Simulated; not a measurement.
SnTePt in space group P2_13 (No. 198; Sn on 4a, Te on 4a, Pt on 4a), DFT-PBE with PAW potentials, all energies at zero smearing, with the estimated change up to a 700 eV cutoff added, with one set of potentials and settings (totals compare only within such a set). Cell of 12 atoms (4 Sn, 4 Te, 4 Pt): -102114.786 eV.

```csv
element,reference phase,E (eV/atom)
Sn,"Fd-3m, 2 atoms in the cell",-6024.2128
Te,"P3_221, 3 atoms in the cell",-6979.9590
Pt,"Fm-3m, 1 atoms in the cell",-12523.0127
```

Formation energy per atom, worked out: (-102114.786 − 4×(-6024.2128) − 4×(-6979.9590) − 4×(-12523.0127))/12 = -0.504 eV/atom (-49 kJ per mol of atoms), at 0 K, without zero-point energy or fitted corrections.

The workflow started from a Materials Project entry (that database holds measured and hypothetical structures alike); the Crystallography Open Database copy checked does not list it. Whether it is the stable phase at ambient conditions was not checked. The PBE relaxation kept the symmetry of its start; whether a distortion lowers the energy is not shown. No spin polarisation was allowed. The references are the lowest solids computed at this level, not always the standard phases. Scalar-relativistic: spin–orbit coupling is off unless named, which matters more the heavier the elements.

Potentials: the later of the program's two PAW sets.
